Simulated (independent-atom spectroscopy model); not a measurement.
# Mg₆AlGa: electron backscattering and penetration

Material: Mg₆AlGa, density 2.381 g/cm³ (from a DFT-relaxed cell). Monte Carlo simulation with 6000 electron tracks, free-atom Dirac elastic cross sections and the Joy-Luo stopping power; no straggling, secondaries or channelling.

Input settings:

```yaml
task: "sem"
elements: ["Mg", "Al", "Ga"]
counts: [6, 1, 1]
density: 2.381   # g/cm^3
beam_energy: [3, 5, 25]   # keV
tilt: 0   # deg
```

Beam tilt 0° from the normal.

| beam (keV) | backscatter coefficient | mean exit energy / beam energy | depth holding 99 % of tracks (nm) | median deposition depth (nm) | radius holding 90 % of exits (nm) |
| --- | --- | --- | --- | --- | --- |
| 3 | 0.21 | 0.64 | 160 | 56 | 88 |
| 5 | 0.20 | 0.64 | 360 | 130 | 210 |
| 25 | 0.19 | 0.63 | 5500 | 1900 | 3300 |

Run: 1.1 s of CPU time on 1 thread of Intel(R) Xeon(R) Processor @ 2.60GHz (shared host), peak memory 0.87 GiB.
